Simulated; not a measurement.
LuIn$_{3}$ (Cu3Au type, Pm-3m) at seven volumes, the unnamed program at the PBE level (PAW), scaled uniformly. One row is withheld.

| V (Å³/atom) | P (GPa) |
|---|---|
| 22.300 | ? |
| 23.036 | 4.00 |
| 23.771 | 1.82 |
| 24.506 | 0.00 |
| 25.241 | -1.53 |
| 25.976 | -2.81 |
| 26.711 | -3.87 |

Problem. Fit the shown pressures and predict the withheld one.

Solution. P = (3/2)B₀(x^(7/2) − x^(5/2))[1 + (3/4)(B′ − 4)(x − 1)] with x = (V₀/V)^(2/3). Least squares on the six rows gives V₀ = 24.505 Å³/atom, B₀ = 55.6 GPa, B′ = 4.94. At V = 22.300, x = 1.0649 and P = 6.62 GPa. The run itself gave 6.58 GPa.

The workflow started from an entry of the Crystallography Open Database (COD). Whether it is the stable phase at ambient conditions was not checked. The PBE relaxation kept the symmetry of its start; whether a distortion lowers the energy is not shown. Scalar-relativistic: spin–orbit coupling is off unless named, which matters more the heavier the elements.

Potentials: the later of the program's two PAW sets.
